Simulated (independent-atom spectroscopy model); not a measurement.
**X-ray reflectivity of AlAs / Si**

Simulated: specular X-ray reflectivity by Parratt recursion with Névot-Croce roughness and Henke factors; no beam divergence or background; θ is the grazing angle of incidence, not 2θ. Photon energy 6930.3 eV; layers from the top.

```tsv
layer	density (g/cm³)	thickness (nm)	roughness of its top (nm)
AlAs	3.66	7.88	0.98
Si	2.33	substrate	0.3
```

(θ (°), log₁₀ R): (0.100, -0.01), (0.150, -0.02), (0.200, -0.03), (0.250, -0.07), (0.300, -0.56), (0.350, -0.88), (0.400, -1.17), (0.450, -1.46), (0.500, -1.77), (0.550, -2.10), (0.600, -2.47), (0.650, -2.87), (0.700, -3.24), (0.750, -3.41), (0.800, -3.39), (0.850, -3.34), (0.900, -3.33), (0.950, -3.37), (1.000, -3.46), (1.050, -3.60), (1.100, -3.78), (1.150, -4.02), (1.200, -4.35), (1.250, -4.80), (1.300, -5.56), (1.350, -6.48), (1.400, -5.48), (1.450, -5.11), (1.500, -4.94), (1.550, -4.89), (1.600, -4.90), (1.650, -4.97), (1.700, -5.09), (1.750, -5.25), (1.800, -5.45), (1.850, -5.68), (1.900, -5.91), (1.950, -6.06), (2.000, -6.07), (2.050, -6.02), (2.100, -5.97), (2.150, -5.94), (2.200, -5.95), (2.250, -5.98), (2.300, -6.03), (2.350, -6.11), (2.400, -6.19), (2.450, -6.27), (2.500, -6.35), (2.550, -6.42)

The reflectivity stays below one half from 0.3° on. Away from its ends the grid shows 3 minima deeper than 0.02 in log₁₀ R, and log₁₀ R is -6.4 at 2.55°.
